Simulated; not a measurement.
## KNbO₃: computed property card

KNbO3:
```
CELL_PARAMETERS angstrom
      3.95387     0.00000     0.00000
      0.00000     3.95387     0.00000
      0.00000     0.00000     4.15009
ATOMIC_POSITIONS crystal
  Nb 0.50000 0.50000 0.45741
  K  0.00000 0.00000 0.93906
  O  0.50000 0.50000 0.89483
  O  0.50000 0.00000 0.40736
  O  0.00000 0.50000 0.40736
```

Space group P4mm (No. 99); conventional cell a = b = 3.9539 Å, c = 4.1501 Å, α = β = γ = 90.00°.

Method: plane-wave PAW HSE06. The cell and atoms are relaxed at this level. Other levels are named where they apply.

### Cell and energy

| Property | Value |
|---|---|
| Volume per atom | 12.98 Å³ |
| Density | 4.61 g/cm³ |

### Electronic structure

| Item | Result |
|---|---|
| Band gap | 2.96 eV (indirect) |
| Valence-band maximum | at A |
| Conduction-band minimum | at Γ |
| Smallest direct gap on the standard path | 3.91 eV |
| Gap with spin–orbit coupling | 2.96 eV (at the special points and the edges found without it) |

### Charges

| Property | Result |
|---|---|
| Bader charges | Nb +2.91, K +0.84, O -1.28 to -1.21 e |

This is a known high-temperature phase of the composition, computed here at zero pressure and temperature. The HSE06 relaxation kept the symmetry of its start; its stability against distortions is not shown here. No spin polarisation was allowed. The hybrid was solved on a coarse mesh, the path and, where they were found, the r²SCAN edge points; its band edges are the extreme levels among these. Spin–orbit coupling is left out wherever it is not named.

Potentials: the later of the program's two PAW sets.
